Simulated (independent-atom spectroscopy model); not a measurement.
## X-ray reflectivity of TaN / HfN / In / Si

Model calculation of the specular X-ray reflectivity by Parratt recursion with Névot-Croce roughness and Henke factors; no beam divergence or background; θ is the grazing angle of incidence, not 2θ. Photon energy 6930.3 eV; layers from the top.

| layer | density (g/cm³) | thickness (nm) | roughness of its top (nm) |
| --- | --- | --- | --- |
| TaN | 12.88 | 21.8 | 0.71 |
| HfN | 11.97 | 43.5 | 0.23 |
| In | 6.47 | 13.5 | 0.29 |
| Si | 2.33 | substrate | 0.23 |

```csv
θ (°),log₁₀ R
0.06,-0.01
0.07,-0.01
0.08,-0.01
0.09,-0.01
0.1,-0.02
0.11,-0.02
0.12,-0.02
0.13,-0.02
0.14,-0.02
0.15,-0.02
0.16,-0.03
0.17,-0.03
0.18,-0.03
0.19,-0.03
0.2,-0.03
0.21,-0.04
0.22,-0.04
0.23,-0.04
0.24,-0.04
0.25,-0.04
0.26,-0.05
0.27,-0.05
0.28,-0.05
0.29,-0.05
0.3,-0.06
0.31,-0.06
0.32,-0.06
0.33,-0.07
0.34,-0.07
0.35,-0.07
0.36,-0.08
0.37,-0.08
0.38,-0.08
0.39,-0.09
0.4,-0.09
0.41,-0.10
0.42,-0.11
0.43,-0.11
0.44,-0.12
0.45,-0.13
```

Away from its ends the grid shows no minima deeper than 0.02 in log₁₀ R, and log₁₀ R is -0.1 at 0.45°.
